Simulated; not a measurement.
InBi (zinc blende, F-43m) at seven volumes, r²SCAN (plane waves, PAW), scaled uniformly. One row is withheld.

```csv
V (Å³/atom),P (GPa)
35.090,4.26
36.247,2.59
37.404,1.18
38.561,0.00
39.717,-0.99
40.874,-1.83
42.031,?
```

Fit the shown pressures and predict the withheld one.

P = (3/2)B₀(x^(7/2) − x^(5/2))[1 + (3/4)(B′ − 4)(x − 1)] with x = (V₀/V)^(2/3). Least squares on the six rows gives V₀ = 38.562 Å³/atom, B₀ = 36.1 GPa, B′ = 4.75. At V = 42.031, x = 0.9442 and P = -2.54 GPa. The run itself gave -2.52 GPa.

The first step of the workflow began from a Materials Project structure, measured or hypothetical; the Crystallography Open Database copy checked does not list it. COD files the formula under space group No. 129, so this cell is another polymorph or a model. InBi at ambient conditions is tetragonal (P4/nmm, No. 129); the zinc-blende cell here is a hypothetical form. The r²SCAN relaxation kept the symmetry of its start; its stability against distortions is not shown here. Scalar-relativistic: spin–orbit coupling is off unless named, which matters more the heavier the elements.

Potentials: the later of the program's two PAW sets.
